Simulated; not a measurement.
CrI$_{3}$:
```xyz
8
Lattice="3.4603 1.9978 6.7113 -3.4603 1.9978 6.7113 0.0000 -3.9956 6.7113" Properties=species:S:1:pos:R:3 pbc="T T T"
Cr     0.0000     0.0000     6.7178
Cr     0.0000     0.0000    13.4161
I     -2.2444    -0.1218     8.2755
I      1.2277    -1.8828     8.2755
I      1.0167     2.0046     8.2755
I      2.2444     0.1218    11.8583
I     -1.2277     1.8828    11.8583
I     -1.0167    -2.0046    11.8583
```
The run is spin-polarised.

Relaxed with r²SCAN+D4. Signs of the starting moments, in the order of the atoms: + + 0 0 0 0 0 0.

Task: Give charges and volumes of the independent atoms from Bader basins, r²SCAN+D4 in a plane-wave PAW code.

Result: 

```tsv
atom	Bader charge (e)	Bader volume (Å³)
Cr1	+1.24	11.5
I3	-0.41	42.5
```

Space group R-3. The cell was relaxed with r²SCAN+D4 under the symmetry of its start. The final state is ferromagnetic, chosen from 4 collinear starts compared on coarse meshes (ties went to the first, and starts can fall back to one state), not a proven ground state. The volume moved by 23 % from the start of the relaxation. Other orbital occupations within this spin state were not tried. No Hubbard U is applied. Scalar-relativistic: spin–orbit coupling is off unless named, which matters more the heavier the elements.

Potentials: the later of the program's two PAW sets.
